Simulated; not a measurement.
InP with Zn replacing In: gradients before and after relaxing the atoms

Start: a supercell of InP (zinc blende type, F-43m) built from a structure deposited in the COD (the entry's cell lengths or inner coordinates differ somewhat from later room-temperature determinations), with all atoms left at the host's positions.

Space group F-43m (No. 216); a = 17.5830 Å.

| site | Wyckoff | site symmetry | x | y | z |
| --- | --- | --- | --- | --- | --- |
| Zn | 4a | -43m | 0.0000 | 0.0000 | 0.0000 |
| In2 | 48h | ..m | 0.1667 | 0.0000 | 0.1667 |
| In5 | 16e | .3m | 0.3333 | 0.8333 | 0.1667 |
| In9 | 16e | .3m | 0.6667 | 0.6667 | 0.3333 |
| In15 | 24f | 2.mm | 0.5000 | 0.6667 | 0.5000 |
| P28 | 16e | .3m | 0.0833 | 0.9167 | 0.0833 |
| P29 | 24g | 2.mm | 0.2500 | 0.9167 | 0.2500 |
| P33 | 48h | ..m | 0.5833 | 0.7500 | 0.4167 |
| P41 | 16e | .3m | 0.4167 | 0.5833 | 0.4167 |
| P54 | 4c | -43m | 0.7500 | 0.2500 | 0.7500 |

One atom of each set is listed; the run and its k-mesh use a cell of 54 atoms with edges of 12.43, 12.43, 12.43 Å.

All values are calculated (DFT, PBE, plane waves and PAW, scalar-relativistic, collinear spin, 420 eV cutoff, Γ-centred 2×2×2 k-points, Fermi–Dirac smearing 0.01 eV), not measured. Start moments as typed (μB): 1 on each Zn, none on the rest.

The largest force at the start is 0.92 eV/Å. Relaxing the ions at fixed cell moves them by 0.150 Å at most (atom 30, P) and 0.049 Å rms.

| site | moved (Å) | first shell before | first shell after | V_zz before (10²¹ V/m²) | η before |
| --- | --- | --- | --- | --- | --- |
| Zn | 0.000 | 4 P at 2.54 Å | 4 P at 2.39 Å | 0.00 | – |
| In2 | 0.054 | 4 P at 2.54 Å | 4 P at 2.54–2.56 Å | -1.55 | 0.14 |
| In5 | 0.010 | 4 P at 2.54 Å | 4 P at 2.54–2.55 Å | 0.14 | 0.00 |
| In9 | 0.002 | 4 P at 2.54 Å | 4 P at 2.54 Å | 0.21 | 0.00 |
| In15 | 0.006 | 4 P at 2.54 Å | 4 P at 2.54 Å | -0.16 | 0.70 |
| P28 | 0.150 | 1 Zn at 2.54 Å, 3 In at 2.54 Å | 1 Zn at 2.39 Å, 3 In at 2.54 Å | -1.88 | 0.00 |
| P29 | 0.011 | 4 In at 2.54 Å | 4 In at 2.54–2.56 Å | -0.26 | 0.34 |
| P33 | 0.008 | 4 In at 2.54 Å | 4 In at 2.54–2.55 Å | 0.16 | 0.06 |
| P41 | 0.003 | 4 In at 2.54 Å | 4 In at 2.54–2.55 Å | 0.024 | 0.00 |

Task: What are V_zz and η after the relaxation?

Result: 

```tsv
site	V_zz after	η after	change of V_zz
Zn	0.00	–	0.00
In2	-2.64	0.33	-1.09
In5	0.45	0.00	+0.31
In9	0.11	0.00	-0.10
In15	0.32	0.91	–
P28	-2.13	0.00	-0.25
P29	0.32	0.55	+0.58
P33	0.26	0.70	+0.10
P41	-0.030	0.00	-0.05
```

The largest change of V_zz along a kept axis is on In2, from -1.55 to -2.64. Where |V_zz| stays above 0.1 and the axes keep their order, η moves most on P33, from 0.06 to 0.70. On In2, P29 V_xx and V_yy change places (or their axes turn by over 50°), so the two values of η hide a larger change. V_zz changes sign on P29 (same axis), P41 (same axis). On In15 the largest principal value lies along another axis in the second run, so the two V_zz can't be compared directly. Other sites without a gradient aren't listed.

The defect repeats with the cell of 54 atoms, so it feels its images: sites between two images don't show the values beside a lone defect, and zeros or small values of η there can come from the images' arrangement. The defect cell has no gap above 0.1 eV on its mesh, so the values can hang on the smearing and the k-mesh. Without spin–orbit coupling (the program notes it for In) the gradients can shift by some per cent, and by up to a factor of two, as the program warns. The start moments die out, and the run ends without spin.
Before: The neighbours have not yet relaxed around the defect (largest force 0.92 eV/Å), so a real crystal will differ.
After: The relaxation keeps the site symmetry -43m of the start, so the impurity can't leave its site; a distortion that would localise the partly filled state isn't explored.

Cost: of two timed runs behind this (inputs of 54 atoms), the shorter took 2.1 min of wall time and the longer 4 min, on 4 threads of Arm Neoverse V1. Launch command: `dft run input.yaml --threads 4 --pin off --max-ram 10240MiB --backend cpu --events-out ev --progress --plain --runs-dir out`. The machines were shared with other jobs. The program was a development build.
